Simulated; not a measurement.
According to PBE (plane waves, PAW), BAsO4 in the tetragonal phase (I-4; B on 2d, As on 2a, O on 8g) relaxes to a = 4.576 Å, c = 6.865 Å. B has 4 nearest neighbours from 1.48 Å (tetrahedral); As has 4 nearest neighbours from 1.71 Å (tetrahedral). Its formation energy from the elements is -1.65 eV/atom, with no fitted shifts.

The Kohn–Sham gap is 4.45 eV (indirect). The valence maximum lies at M and the conduction minimum at Γ.

The workflow started from a Materials Project entry (that database holds measured and hypothetical structures alike); the Crystallography Open Database files this formula in space group No. 82, but the cells were not matched. Its standing as an ambient phase is unchecked. The cell was relaxed with PBE under the symmetry of its start; whether a distortion lowers the energy is not shown. The references are the lowest solids computed at this level, not always the standard phases (solids in place of the gases). Spin–orbit coupling is left out wherever it is not named.

Potentials: the later of the program's two PAW sets.
